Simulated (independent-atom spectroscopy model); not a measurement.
# X-ray reflectivity of Al / InP

Calculated: specular X-ray reflectivity by Parratt recursion with Névot-Croce roughness and Henke factors; no beam divergence or background; θ is the grazing angle of incidence, not 2θ. Photon energy 10000 eV; layers from the top.

```csv
layer,density (g/cm³),thickness (nm),roughness of its top (nm)
Al,2.31,4.1,0.22
InP,4.81,substrate,0.1
```

```
θ (°)  log₁₀ R
  0.1    -0.01
 0.15    -0.02
  0.2    -0.06
 0.25    -0.58
  0.3    -1.50
 0.35    -2.17
  0.4    -2.89
 0.45    -3.96
  0.5    -4.61
 0.55    -3.71
  0.6    -3.44
 0.65    -3.32
  0.7    -3.28
 0.75    -3.29
  0.8    -3.33
 0.85    -3.40
  0.9    -3.49
 0.95    -3.61
    1    -3.76
 1.05    -3.93
  1.1    -4.14
 1.15    -4.40
  1.2    -4.74
 1.25    -5.25
  1.3    -6.27
 1.35    -6.33
  1.4    -5.46
 1.45    -5.10
  1.5    -4.91
 1.55    -4.79
  1.6    -4.73
 1.65    -4.71
  1.7    -4.72
 1.75    -4.76
  1.8    -4.83
 1.85    -4.93
  1.9    -5.05
 1.95    -5.22
    2    -5.43
 2.05    -5.72
```

The reflectivity stays below one half from 0.25° on. Away from its ends the grid shows 2 minima deeper than 0.02 in log₁₀ R, and log₁₀ R is -5.7 at 2.05°.
